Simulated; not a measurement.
# NMR crystallography of Bi2S3: given against relaxed positions

Start: a structure deposited in the COD (listed for 3.5 GPa), atoms as given.

Space group Pnma (No. 62); a = 10.9070, b = 3.9191, c = 10.8220 Å.

| site | Wyckoff | site symmetry | x | y | z |
| --- | --- | --- | --- | --- | --- |
| Bi1 | 4c | .m. | 0.0049 | 0.2500 | 0.6744 |
| Bi5 | 4c | .m. | 0.3331 | 0.2500 | 0.4663 |
| S9 | 4c | .m. | 0.0527 | 0.2500 | 0.1280 |
| S13 | 4c | .m. | 0.3737 | 0.2500 | 0.0610 |
| S17 | 4c | .m. | 0.2211 | 0.2500 | 0.8026 |

One atom of each set is listed.

All values are calculated (DFT, PBE, plane waves and PAW, scalar-relativistic, 420 eV cutoff, Γ-centred 3×7×3 k-points, Fermi–Dirac smearing 0.02 eV), not measured.

The largest force at the start is 0.32 eV/Å. Relaxing the ions at fixed cell moves them by 0.068 Å at most (atom 8, Bi) and 0.048 Å rms.

```json
{"site": "Bi1", "moved (Å)": "0.065", "first shell before": "7 S at 2.66–3.11 Å", "first shell after": "7 S at 2.71–3.04 Å", "V_zz before (10²¹ V/m²)": "4.64", "η before": "0.41"}
{"site": "Bi5", "moved (Å)": "0.068", "first shell before": "7 S at 2.60–3.16 Å", "first shell after": "7 S at 2.66–3.12 Å", "V_zz before (10²¹ V/m²)": "-17.46", "η before": "0.06"}
{"site": "S9", "moved (Å)": "0.024", "first shell before": "5 Bi at 2.60–2.97 Å", "first shell after": "5 Bi at 2.66–2.93 Å", "V_zz before (10²¹ V/m²)": "3.37", "η before": "0.99"}
{"site": "S13", "moved (Å)": "0.046", "first shell before": "5 Bi at 2.66–3.16 Å", "first shell after": "5 Bi at 2.71–3.12 Å", "V_zz before (10²¹ V/m²)": "-7.33", "η before": "0.13"}
{"site": "S17", "moved (Å)": "0.014", "first shell before": "4 Bi at 2.71–3.11 Å", "first shell after": "4 Bi at 2.73–3.04 Å", "V_zz before (10²¹ V/m²)": "-1.31", "η before": "0.86"}
```

**Question.** How do the gradients change?

**Answer.** 

```csv
site,V_zz after,η after,change of V_zz
Bi1,0.43,0.98,-4.21
Bi5,-12.71,0.13,+4.75
S9,-2.68,0.63,–
S13,-6.56,0.07,+0.77
S17,1.12,0.99,–
```

The largest change of V_zz along a kept axis is on Bi5, from -17.46 to -12.71. In per cent, |V_zz| changes by -91 to -27 on Bi, -10 on S (all sites that start above 0.5, bar those whose gradient vanishes or changes sign or whose main axis turns by over 40°). Where |V_zz| stays above 0.1 and the axes keep their order, η moves most on Bi1, from 0.41 to 0.98. On S9, S17 the largest principal value lies along another axis in the second run, so the two V_zz can't be compared directly.

Spin–orbit coupling is left out, which by the program's warning shifts gradients at and beside heavy atoms such as Bi by some per cent, and by up to a factor of two.
Before: At this cell the PBE pressure is 6 GPa, so with PBE the cell would grow if it were relaxed.
After: At this cell the PBE pressure is 5 GPa, so with PBE the cell would grow if it were relaxed.

Run times: of two timed runs behind this (inputs of 20 atoms), the shorter needed 64 s of wall time and the longer 3.3 min, on 2 threads of Intel Xeon at 2.5 GHz (Skylake/Cascade Lake). Launch command: `dft run input.yaml --threads 2 --pin off --max-ram 5120MiB --backend cpu --events-out ev --progress --plain --runs-dir out`. The hosts were shared, so the times are rough. The program was a development build.
